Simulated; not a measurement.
Si₂Ni in space group P-3m1 (No. 164; Ni on 1a, Si on 2d), the unnamed program at the PBEsol level (PAW), all energies at zero smearing, with the estimated change up to a 700 eV cutoff added, with one set of potentials and settings (totals compare only within such a set). Cell of 3 atoms (1 Ni, 2 Si): -7048.650 eV.

```tsv
element	reference phase	E (eV/atom)
Ni	Fm-3m, 1 atoms in the cell, spin-polarised	-5804.9838
Si	Fd-3m, 2 atoms in the cell	-621.4938
```

Formation energy per atom, worked out: (-7048.650 − 1×(-5804.9838) − 2×(-621.4938))/3 = -0.226 eV/atom (-22 kJ per mol of atoms), at 0 K, without zero-point energy or fitted corrections.

The start of the workflow was typed in or built on a structure type; neither database checked (COD, Materials Project) lists it. It is not the phase usual at ambient conditions (space group No. 225). The PBEsol relaxation kept the symmetry of its start; its stability against distortions is not shown here. The workflow began spin-polarised and lost its moments. The volume moved by -27 % from the start of the relaxation. The references are the lowest solids computed at this level, not always the standard phases.

Potentials: the earlier of the program's two PAW sets. The files were generated under PBE; for other functionals the program regenerates the frozen cores, and for LDA and PBEsol the local potential too.
